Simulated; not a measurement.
Relaxed TiS₂ (CdI2 type):

```
TiS2
1.0
    6.72118     0.00000     0.00000
   -1.68029     2.91036     0.00000
    0.00000     0.00000     5.52244
Ti S
2 4
Cartesian
  0.00000   0.00000   0.00000
  3.36059   0.00000   0.00000
  0.00000   1.94024   1.42791
  3.36059   1.94024   1.42791
  1.68029   0.97012   4.09453
  5.04088   0.97012   4.09453
```

In each cell atom 4 (S, nearest neighbour Ti at 2.409 Å; its periodic images, 3.4 Å or more away, move with it) moves by s·(0.707, 0.707, 0.000) (along Cartesian [110]), the rest being held.

Method: PBE-D3(BJ) (plane waves to 420 eV, PAW, scalar-relativistic). k mesh 13×13×7 (Γ-centred), Fermi-Dirac smearing 0.05 eV. The energy includes the smearing's −TS. With partly filled bands, energies and forces of such displacements shift with the k mesh and the smearing. At this level the bands of TiS2 touch or barely overlap. TiS2 is run without spin polarisation. TiS2 was relaxed with its symmetry unable to fall. The zero of ΔE is the undisplaced structure. The last digit holds for this mesh only.

| s (Å) | ΔE (meV/cell) |
|---|---|
| -0.240 | 190.3 |
| -0.192 | 123.7 |
| -0.144 | 70.7 |
| -0.096 | 32.0 |
| -0.048 | 8.1 |
| 0.000 | 0.0 |
| 0.048 | 8.4 |
| 0.096 | 34.2 |
| 0.144 | withheld |
| 0.192 | 142.3 |
| 0.240 | 226.8 |

Q: Fit a polynomial form (powers 2, 3, 4) to the given rows and predict ΔE at s = 0.144.

A: Least squares on the 10 given rows: ΔE = (3586)·s² + (1319)·s³ + (603.7)·s⁴, in meV/cell with s in Å; root-mean-square residual 0.04 meV/cell. At 0.144 the fit gives 78.6 meV/cell; the calculation gives 78.5 meV/cell, so the interpolation is off by 0.1 (+0.1 %). The quadratic term alone would give 74.4 meV/cell.

(For displaced atoms, the force is minus the slope of the energy, and its curvature is a force constant, which sets phonon frequencies.)
